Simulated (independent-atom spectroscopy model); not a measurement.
Model calculation of the refractive index n = 1 − δ + i β from Henke atomic scattering factors, independent atoms; the tables cover 30 eV to 30 keV.

The intended calculation: SrAs₂Rh₂, density 7.357 g/cm³, photon energy 22162.9 eV.

**Question.** This was typed. What does the program do?

```yaml
formula: Sr2As2Rh
density: 7.357   # g/cm3
photon_energy: 22162.9   # eV
```

**Answer.** It runs and returns δ = 2.686e-06, β = 1.145e-07. The atom counts were typed in reverse order, Sr₂As₂Rh for SrAs₂Rh₂. The sound input gives δ = 2.657e-06 and β = 8.750e-08.
